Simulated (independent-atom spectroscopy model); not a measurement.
Calculated thin-foil intensities (RBEB ionisation, xraylib yields and rates) for an ideal detector. Only a fixed set of main lines is modelled (Kα, Kβ; from Sc Lℓ, Lη, Lα, Lβ1-4,6,15, Lγ1-3; from Gd Mα and Mβ, which are rough), and Siegbahn partners within 80 eV are merged at their weighted mean. Lines under 0.5 % are left out. Conditions: 120 keV beam, spectrum up to 20 keV.

Q: Which composition gives this spectrum?

```csv
energy (keV),relative intensity
0.525,100.0
0.615,1.9
0.628,0.51
0.705,18.1
0.718,5.2
0.792,1.0
1.487,19.5
1.773,78.5
1.834,24.7
6.400,22.6
7.058,3.0
7.387,2.0
8.391,41.8
9.525,2.8
9.672,18.5
9.819,3.5
9.960,7.4
11.285,3.4
11.646,1.6
```

In this model the signal per atom, relative to the largest, is 0.318 for the peak at 0.525, 0.577 for the peak at 6.400, 0.496 for the peak at 1.487, 1.00 for the peak at 1.773.

A. Al₂Fe₃W₄O₆
B. Al₂FeW₂O₁₀
C. Al₂FeW₃O₆
D. AlFeW₂O₈

A: D. Assignments: 0.525 O Kα1,2, 0.615 Fe Lℓ, 0.628 Fe Lη, 0.705 Fe Lα1,2, 0.718 Fe Lβ1, 0.792 Fe Lβ3,4, 1.487 Al Kα1,2, 1.773 W Mα1,2, 1.834 W Mβ, 6.400 Fe Kα1,2, 7.058 Fe Kβ1,3, 7.387 W Lℓ, 8.391 W Lα1,2, 9.525 W Lβ4, 9.672 W Lβ1, 9.819 W Lβ3, 9.960 W Lβ2,15, 11.285 W Lγ1, 11.646 W Lγ2,3. Intensity over signal per atom gives O 100.0/0.318 ≈ 310, Fe 22.6/0.577 ≈ 39, Al 19.5/0.496 ≈ 39, W 78.5/1.00 ≈ 79, in the ratio 8 : 1 : 1 : 2.
